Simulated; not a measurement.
Relaxed OsSi (space group P2_13):

```
OsSi
1.0
    4.72061     0.00000     0.00000
    0.00000     4.72061     0.00000
    0.00000     0.00000     4.72061
Si Os
4 4
Cartesian
  0.77270   1.58761   3.13300
  1.58761   3.13300   0.77270
  3.13300   0.77270   1.58761
  3.94791   3.94791   3.94791
  4.12932   2.95160   1.76901
  2.95160   1.76901   4.12932
  1.76901   4.12932   2.95160
  0.59129   0.59129   0.59129
```

The atoms are displaced by Q × the pattern below (from a DFPT mode at Γ, largest move 1; Q in Å), at fixed cell.

```csv
atom,x,y,z
Si1,0.577,-0.577,0.577
Si2,-0.577,0.577,0.577
Si3,0.577,0.577,-0.577
Si4,-0.577,-0.577,-0.577
Os5,-0.018,0.018,-0.018
Os6,0.018,-0.018,-0.018
Os7,-0.018,-0.018,0.018
Os8,0.018,0.018,0.018
```

The numbers are results of LDA (plane waves to 420 eV, PAW, scalar-relativistic), not measurements. k mesh 7×7×7 (Γ-centred), Fermi-Dirac smearing 0.05 eV. E stands for the smeared free energy. Stress and pressure are positive under compression. As the smearing reaches across the gap at some points, energies and forces of such displacements shift with the k mesh and the smearing. OsSi is run without spin polarisation. OsSi was relaxed with its symmetry unable to fall. Spin-orbit coupling is left out, though Os is heavy. ΔE is measured from the undisplaced structure.

What ΔE (eV/cell) and P (GPa) does the calculation give at Q (Å) = -0.233, -0.187, 0.047, 0.187, 0.233, 0.280?


```json
[
 {"Q (Å)": "-0.233", "ΔE (eV/cell)": "2.487", "P (GPa)": "5.7"},
 {"Q (Å)": "-0.187", "ΔE (eV/cell)": "1.549", "P (GPa)": "2.6"},
 {"Q (Å)": "0.047", "ΔE (eV/cell)": "0.090", "P (GPa)": "1.7"},
 {"Q (Å)": "0.187", "ΔE (eV/cell)": "1.422", "P (GPa)": "11.9"},
 {"Q (Å)": "0.233", "ΔE (eV/cell)": "2.226", "P (GPa)": "16.9"},
 {"Q (Å)": "0.280", "ΔE (eV/cell)": "3.218", "P (GPa)": "22.8"}
]
```

(For displaced atoms, the force is minus the slope of the energy, and its curvature is a force constant, which sets phonon frequencies.)
